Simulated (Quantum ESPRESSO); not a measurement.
## GaSi3Ge4 (a curve over one atom's position)

A calculation, not a measurement. The program is pw.x of Quantum ESPRESSO 7.5 (plane-wave density functional theory). The cell is made up: 8 atoms on a zincblende/diamond lattice, with randomly drawn elements, strain and displacements, not relaxed. PseudoDojo standard norm-conserving files (v0.5 for PBE, v0.4.1 for LDA and PBEsol) set the functional; there is no spin polarisation, spin-orbit coupling or dispersion term, and the masses in the input are unused placeholders. A spin-polarised start on this cell or one of its family kept no moment.

Seven runs move atom 5 (Ge, counted in the order of the input) along z and keep all else fixed.

Input of the run at +0.0226:

```
&control calculation='scf', pseudo_dir='./dojo.nc.sr.pbe.v0_5.standard.upf', outdir='./o', disk_io='medium', tprnfor=.true., tstress=.true. /
&system ibrav=0, nat=8, ntyp=3, nbnd=51, ecutwfc=79.96652505, nosym=.true., tot_charge=0,
 occupations='smearing', smearing='fd', degauss=0.0073498644
/
&electrons conv_thr=7.350e-09, electron_maxstep=60, /
ATOMIC_SPECIES
Ga 1.0 Ga.upf
Ge 1.0 Ge.upf
Si 1.0 Si.upf
CELL_PARAMETERS angstrom
5.5978 0.0287 -0.0942
0.0287 5.55 -0.068
-0.0942 -0.068 5.5688
ATOMIC_POSITIONS angstrom
Ga 0.0295 0.0299 -0.0158
Si -0.056 2.7081 2.6908
Ge 2.7696 -0.0119 2.7532
Si 2.8293 2.8387 -0.0812
Ge 1.3819 1.3577 1.3497
Ge 1.3943 4.0901 4.0542
Ge 4.0746 1.3499 4.1388
Si 4.1716 4.2253 1.2597
K_POINTS automatic
6 6 6 1 1 1
```

| shift of atom 5 along z (Å) | free energy less that of the input shown (eV) | Fx on atom 5 (eV/Å) | Fy on atom 5 (eV/Å) | Fz on atom 5 (eV/Å) | pressure (GPa) | iterations |
| --- | --- | --- | --- | --- | --- | --- |
| -0.1160 | 0.0724 | 0.891 | 1.321 | 1.266 | 3.66 | 10 |
| -0.0895 | 0.0426 | 0.814 | 1.259 | 0.984 | 3.62 | 10 |
| -0.0605 | 0.0186 | 0.732 | 1.195 | 0.673 | 3.59 | 10 |
| +0.0226 | 0.0000 | 0.513 | 1.035 | -0.228 | 3.58 | 10 |
| +0.0731 | 0.0253 | 0.392 | 0.955 | -0.775 | 3.63 | 10 |
| +0.1055 | 0.0560 | 0.319 | 0.912 | -1.124 | 3.69 | 10 |

Question: one run is left out of the table, at -0.0350. Estimate its Fz on atom 5 (eV/Å).

Answer: 0.398. The whole row:

| shift of atom 5 along z (Å) | free energy less that of the input shown (eV) | Fx on atom 5 (eV/Å) | Fy on atom 5 (eV/Å) | Fz on atom 5 (eV/Å) | pressure (GPa) | iterations |
| --- | --- | --- | --- | --- | --- | --- |
| -0.0350 | 0.0049 | 0.662 | 1.142 | 0.398 | 3.57 | 10 |

A cubic fit gives dFz/dz = -10.86 eV/Å² at zero shift. Across the table the free energy follows the integral of the force to within 0.1 meV. A rerun of one of the cells at 1377 eV and a 8 x 8 x 8 mesh moved values by no more than 0.011 eV in energy, 0.10 GPa in stress and 0.018 eV/Å in force.